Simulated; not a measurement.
**Question.** ZrGeS in space group P4/nmm (No. 129; Zr on 2c, Ge on 2a, S on 2c) is relaxed with the unnamed program at the LDA level (PAW). What lattice parameters of the conventional cell result?

**Answer.** a = 3.576 Å, c = 7.930 Å.

**Question.** Give the free coordinates with the occupied sites.

**Answer.** In one choice of origin and axes:

```tsv
atom	site	symmetry	x	y	z
Zr	2c	4mm	0.5000	0.0000	0.2764
Ge	2a	-4m2	0.0000	0.0000	0.0000
S	2c	4mm	0.0000	0.5000	0.3798
```

**Question.** Is it a metal or does it have a gap at this level?

**Answer.** No gap at this level.

The first step of the workflow began from a Materials Project structure, measured or hypothetical; the Crystallography Open Database files this formula in space group No. 129, but the cells were not matched. Whether it is the stable phase at ambient conditions was not checked. The LDA relaxation kept the symmetry of its start; its stability against distortions is not shown here. No spin polarisation was allowed. Spin–orbit coupling is left out wherever it is not named.

Potentials: the later of the program's two PAW sets.
